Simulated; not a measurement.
Problem. Each is relaxed and computed with PBE (plane waves, PAW). Which is the only metal?
(A) SiGe, Pmma (Si on 2e, Si on 2f, Ge on 2e, Ge on 2f)
(B) WS2, P6_3/mmc (W on 2c, S on 4f)
(C) WSe2, P6_3/mmc (W on 2c, Se on 4f)
(D) GeW2, P6_3/mmc (Ge on 2c, W on 2a, W on 2d)

Solution. D, GeW2, P6_3/mmc (Ge on 2c, W on 2a, W on 2d). GeW2: metal; WS2: gap 1.63 eV (indirect); WSe2: gap 1.47 eV (indirect); SiGe: gap 0.37 eV (indirect). Constructed cells (a structure type filled with these elements, in neither database checked): GeW2, P6_3/mmc (Ge on 2c, W on 2a, W on 2d). Typed or built starts, not in the databases checked: SiGe, Pmma (Si on 2e, Si on 2f, Ge on 2e, Ge on 2f). Relaxed far from the usual cell of the phase: WS2, P6_3/mmc (W on 2c, S on 4f); WSe2, P6_3/mmc (W on 2c, Se on 4f). Weakly bound layers, chains or molecules computed without a dispersion correction, so cells and soft constants are ill determined: WS2, P6_3/mmc (W on 2c, S on 4f); WSe2, P6_3/mmc (W on 2c, Se on 4f). All cells were relaxed under the symmetry of their starts (and spin orders); stability against distortions was not tested throughout. Rows with no word on spin ran without spin polarisation. Scalar-relativistic: spin–orbit coupling is off unless named, which matters more the heavier the elements.

Potentials: the later of the program's two PAW sets.
